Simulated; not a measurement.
LiCl (rock salt, space group No. 225) at seven volumes, the unnamed program at the r²SCAN level (PAW), scaled uniformly. One row is withheld.

| V (Å³/atom) | P (GPa) | gap on the k-mesh (eV) |
|---|---|---|
| 15.193 | 4.03 | 7.69 |
| 15.694 | 2.47 | 7.66 |
| 16.195 | 1.14 | 7.49 |
| 16.696 | 0.00 | 7.29 |
| 17.197 | -0.96 | 7.11 |
| 17.698 | ? | ? |
| 18.199 | -2.48 | 6.78 |

### Question
Fit the shown pressures and predict the withheld one.

### Answer
Third-order Birch–Murnaghan: P = (3/2)B₀(x^(7/2) − x^(5/2))[1 + (3/4)(B′ − 4)(x − 1)] with x = (V₀/V)^(2/3). Least squares on the six rows gives V₀ = 16.698 Å³/atom, B₀ = 34.74 GPa, B′ = 4.34. At V = 17.698, x = 0.9620 and P = -1.78 GPa. The run itself gave -1.78 GPa.

### Question
Do the same for the gap.

### Answer
A parabola in y = ln(V/V₀) gives E_g = 7.31 + (-5.4)y + (-11)y² eV; at y = 0.0582 that is 6.96 eV. The run gave 6.94 eV. The parabola is only a rough fit: the gap nearly stops rising between the two smallest volumes, while it changes almost evenly from 16.195 Å³/atom upwards. Its coefficients blend the two ranges and aren't the slope and curvature at V₀.

Space group Fm-3m (rock salt). The r²SCAN relaxation kept the symmetry of its start.

Potentials: the earlier of the program's two PAW sets. The files were generated under PBE; for other functionals the program regenerates the frozen cores, and for LDA and PBEsol the local potential too.
